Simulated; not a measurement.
Level of theory: DFT PBE, scalar-relativistic, plane waves, PAW. All cells share a 420 eV cutoff and Γ-centred k meshes spaced about 0.3 Å⁻¹ or finer (0.25 for metals, 2π included). Collinear spin where magnetic atoms keep a moment.

A search for Ba₂Tl₅V₃O₁₂ relaxed 14 candidates briefly (random cells on Wyckoff sites, of up to 22 atoms) and refined the best few.

Energies over the elements count from the elements' standard structures at the same level (O₂ as a molecule), with no fitted energy shifts.

Problem. What is the best cell found for Ba₂Tl₅V₃O₁₂?

Solution. Space group R-3m (No. 166), trigonal, a = 8.474 Å, c = 18.385 Å. Around Ba on its first site lie 12 O at 3.23 Å and 6 V at 3.92 Å; around Ba on its second site lie 12 O at 3.22 Å and 6 Tl at 3.92 Å; V has 4 O at 1.82 Å, 2 Tl at 2.80 Å, 4 O at 3.90 Å, 2 Ba at 3.92 Å, 4 Tl at 3.92 Å and 4 O at 4.05 Å; Tl on a site of symmetry 2/m is surrounded by 4 O at 2.36 Å, 2 Tl at 2.98 Å, 2 Ba at 3.92 Å and 4 V at 3.92 Å; O has 1 V at 1.82 Å, 1 Tl at 2.36 Å, 2 O at 2.58 Å, 1 O at 2.81 Å, 1 Tl at 2.84 Å, 1 O at 3.09 Å and 2 Ba at 3.22–3.23 Å; 1 more site not described. It came from a random cell (R-3m). The next of the refined candidates lies 70 meV/atom higher. Its energy over the elements is −1.26 eV/atom, and it has no gap on the mesh, with ferromagnetic moments up to 0.2 μB. Its phonons weren't computed. 1 candidate of the short list didn't finish refining.

Space group R-3m:H (No. 166). a = 8.474 Å, b = 8.474 Å, c = 18.385 Å, α = 90.00°, β = 90.00°, γ = 120.00°
| atom | site | symmetry | x | y | z |
| --- | --- | --- | --- | --- | --- |
| Ba | 3b | -3m | 0.3333 | 0.6667 | 0.1667 |
| Ba | 3a | -3m | 0.0000 | 0.0000 | 0.0000 |
| V | 9e | .2/m | 0.1667 | 0.3333 | 0.3333 |
| Tl | 9d | .2/m | 0.1667 | 0.3333 | 0.8333 |
| Tl | 6c | 3m | 0.3333 | 0.6667 | 0.4071 |
| O | 36i | 1 | 0.6466 | 0.6575 | 0.0699 |

It is the lowest that this search found, not a proven ground state; larger cells weren't tried, and a mixture of other phases may lie lower. These runs have no spin–orbit coupling, which can matter for Tl. The magnetic state reached may not be the lowest. The runs of the search kept here took about 250 CPU minutes on Intel(R) Xeon(R) Platinum 8559C (Emerald Rapids), a shared host. Some types were kept out of the candidates beforehand, so the set may lack a known form.
